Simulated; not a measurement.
YbBrO:
```xyz
6
Lattice="3.7505 0.0000 0.0000 0.0000 3.7505 0.0000 0.0000 0.0000 8.4490" Properties=species:S:1:pos:R:3 pbc="T T T"
Br     0.0000     1.8753     5.6826
Br     1.8753     0.0000     2.7665
Yb     0.0000     1.8753     1.1325
Yb     1.8753     0.0000     7.3165
O      0.0000     0.0000     0.0000
O      1.8753     1.8753     0.0000
```
Starting moments (μB, in the order of the atoms Br Br Yb Yb O O): 0.0 0.0 0.9 0.9 0.1 0.1.

Relaxed with r²SCAN+D4.

**Question.** Map the electron localisation function on the plane through (0.000, 0.500, 0.673) spanned by u = [1, 0, 0] and v = [0, 0, 1] in lattice vectors, from plane-wave PAW r²SCAN+D4.

**Answer.** x is the fraction of u, y of v (the angle between them is 90°; rows are the nearest grid lines); atoms in the plane: Br at (0.00, 0.00), Yb at (0.00, 0.46), O at (0.50, 0.33).
```
|  .#@@%*:  :*%@@#.  |
|:-#@@@%+.  .+%@@@#-:|
|%@@@@@#=.  .=#@@@@@%|
|@@@@%#=.    .=#%@@@@|
|##*+:.        .:+*##|
|                    |
|                    |
|                    |
|                    |
|...              ...|
|+==:            :==+|
|%%%#+:        :+#%%%|
|*#%%#-  .::.  -#%%#*|
|%%@%+:.+#%%#+.:+%@%%|
|@@%*-.=%@@@@%=.-*%@@|
|==:..+%@#++#@%+..:==|
|   .-#%@#++#@%#-.   |
|    :=#%@@@@%#=:    |
|     :=*#%%#*=:     |
|==-:.  ..::..  .:-==|
|@@%%#+-.    .-+#%%@@|
|#%@@@@#+.  .+#@@@@%#|
|.:*@@@%*:  :*%@@@*:.|
|  .#@@%*:  :*%@@#.  |
```
Scale: ten equal steps from 0.000 (start of ' ') to 0.895 (end of '@'), in the order ' .:-=+*#%@'; x runs from 0.000 to 1.00, y from 0.000 (bottom) to 1.00 (top).

The density is the valence pseudo-density with augmentation charge, so density and ELF within about 1 Å of a nucleus are not all-electron values.

Space group P4/nmm. The workflow started from an entry of the Crystallography Open Database (COD). Whether it is the stable phase at ambient conditions was not checked. The cell was relaxed with r²SCAN+D4 under the symmetry of its start; its stability against distortions is not shown here. Magnetic state: ferromagnetic, chosen from 2 collinear starts compared on coarse meshes (ties went to the first, and starts can fall back to one state), not a proven ground state. Caveat: open 4f shells can settle in a state that is not the lowest. Other orbital occupations within this spin state were not tried. No Hubbard U is applied. Scalar-relativistic: spin–orbit coupling is off unless named, which matters more the heavier the elements.

Potentials: the later of the program's two PAW sets.
